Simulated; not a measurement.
Relaxed candidate structures of ZnCu2SnSe4:

A. P4/mmm (No. 123), tP8; a = b = 5.394 Å, c = 5.464 Å, α = β = γ = 90.00°; Cu 2f (0.000, 0.500, 0.000); Se 1b (0.000, 0.000, 0.500); Se 2e (0.000, 0.500, 0.500); Se 1d (0.500, 0.500, 0.500); Sn 1a (0.000, 0.000, 0.000); Zn 1c (0.500, 0.500, 0.000)

B. I-4 (No. 82), tI16; a = 5.6992 Å, b = 5.6992 Å, c = 11.3825 Å, α = 90.00°, β = 90.00°, γ = 90.00°; Cu 2a (0.000, 0.000, 0.000); Cu 2c (0.000, 0.500, 0.250); Zn 2d (0.500, 0.000, 0.250); Sn 2b (0.000, 0.000, 0.500); Se 8g (0.259, 0.267, 0.370)

C. P6/mmm (No. 191), hP8; a = b = 4.9456 Å, c = 7.9156 Å, α = β = 90.00°, γ = 120.00°; Cu 2d (0.333, 0.667, 0.500); Se 4h (0.333, 0.667, 0.210); Sn 1b (0.000, 0.000, 0.500); Zn 1a (0.000, 0.000, 0.000)

### Question
Rank these by energy per atom (lowest first), as r2SCAN (plane waves to 500 eV, PAW, scalar-relativistic) gives it.

### Answer
B (reference), A (+0.66 eV/atom), C (+0.77 eV/atom)

A stannite-type cell (I-42m), very close in energy to B, is left out. Each run could gain symmetry but not lose that of its start, so entries can be saddle points. From databases, or of a type measured for this composition: I-4, tI16; the others are generated cells (placed on structure types, drawn at random, substituted or restacked) that were not matched to a known phase here. Static energies at zero pressure. Each cell has its own k-point mesh; energy differences are given only to the digits this allows. No spin polarisation in the result.
